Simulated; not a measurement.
# From formation energies to a reaction energy: TiWC2

The calculation used DFT PBE, scalar-relativistic, plane waves, PAW. Settings: cutoff 420 eV, Γ-centred meshes spaced at most about 0.3 Å⁻¹, and about 0.25 Å⁻¹ or finer for metals (2π included), Gaussian smearing. No spin polarisation.

Formation energies are uncorrected and refer to the elements' standard structures at the same level.

Temperature and zero-point effects are left out. Spin–orbit coupling, which can matter for W, is left out. The reference form of C is held partly by dispersion forces, which this level lacks.

A trial structure of TiWC2 (reached from: Ti and W ordered on tungsten carbide sites; relaxed: space group P-6m2 (No. 187), a = 2.965 Å, c = 5.579 Å) has a formation energy of -0.143 eV/atom. At its composition the lowest mixture among the elements and 7 reference phases computed alike (others may be missing) consists of these:

```tsv
phase	source	ΔE_f (eV/atom)
TiC (Fm-3m)	textbook type	-0.831
WC (P-6m2)	Materials Project	-0.145
```

Question: Write the balanced decomposition and find its energy per atom, per formula unit and per mole of formula units.

Answer: Balancing Ti, W and C gives TiWC2 → TiC + WC. The left side holds 4 atoms, and the products take 2/4 (TiC) and 2/4 (WC) of them. The mixture therefore lies at 2/4 × (-0.831) + 2/4 × (-0.145) = -0.488 eV/atom. The reaction energy is -0.488 − (-0.143) = -0.345 eV/atom. Times 4 atoms that is -1.380 eV per TiWC2, and times 96.485 it is -133 kJ per mole of TiWC2. Decomposition is downhill, so the trial structure is unstable against this mixture.
